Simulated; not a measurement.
The relaxed structure here is a generated cell of WS2: the first start was made by placing the elements on the sites of a structure type, and the end was not matched to a known phase here, so it may be hypothetical. Known forms of WS2 include space group No. 194.

The end point of a relaxation of WS2. All values below come from PBE (plane waves to 420 eV, PAW, scalar-relativistic).

```xyz
6
Lattice="5.4123 0.0000 0.0000 0.0000 6.0292 0.0000 0.0000 0.0000 3.1761" Properties=species:S:1:pos:R:3 pbc="T T T"
W      2.7061     3.0146     1.5881
W      0.0000     0.0000     0.0000
S      3.8485     5.1178     1.5881
S      1.1423     3.9261     0.0000
S      4.2699     2.1031     0.0000
S      1.5638     0.9115     1.5881
```

Task: Determine the symmetry and give the standard cell with its independent sites.

Result: Space group Pnnm (No. 58); a = 5.4123 Å, b = 6.0292 Å, c = 3.1761 Å, α = β = γ = 90.00°

```csv
atom,site,symmetry,x,y,z
W,2a,..2/m,0.0000,0.0000,0.0000
S,4g,..m,0.2111,0.6512,0.0000
```

This is the AFLOW prototype AB2_oP6_58_a_g (as in Fe2C).

Task: Give the shortest distances between elements (the closest pairs, up to four, under 3.6 Å).

Result: S–W 2.39 Å; S–S 2.92 Å; W–W 3.18 Å.

```json
{
 "volume_per_atom": "17.27 Å³",
 "band_gap": "no gap (metallic)",
 "Density of states at the Fermi level": "about 0.46 states/eV/atom (0.05 eV Fermi–Dirac broadening, 9×8×15 k-mesh)"
}
```

No spin polarisation in the result.

The run could not lose the symmetry of its start; a randomly shaken copy of 12 atoms returns to this structure.
